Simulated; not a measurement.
GePt in space group Cmcm (No. 63; Ge on 4c, Pt on 4c) at seven volumes, PBE in a plane-wave PAW code, shape and atoms relaxed at each. One row is withheld.

```tsv
V (Å³/atom)	P (GPa)
15.434	15.34
15.943	9.26
16.452	4.28
16.960	-0.05
17.469	?
17.978	-6.26
18.487	-8.56
```

Q: Fit the shown pressures and predict the withheld one.

A: P = (3/2)B₀(x^(7/2) − x^(5/2))[1 + (3/4)(B′ − 4)(x − 1)] with x = (V₀/V)^(2/3). Least squares on the six rows gives V₀ = 16.965 Å³/atom, B₀ = 126 GPa, B′ = 5.39. At V = 17.469, x = 0.9807 and P = -3.41 GPa. The run itself gave -3.56 GPa.

A made-up cell: these elements were put on the sites of a structure type; neither database checked (COD, Materials Project) lists it. COD files the formula under space group No. 62, so this cell is another polymorph or a model. Its standing as an ambient phase is unchecked. The cell keeps a stress of up to 0.2 GPa. The PBE relaxation kept the symmetry of its start; whether a distortion lowers the energy is not shown. No spin polarisation was allowed. Scalar-relativistic: spin–orbit coupling is off unless named, which matters more the heavier the elements.

Potentials: the later of the program's two PAW sets.
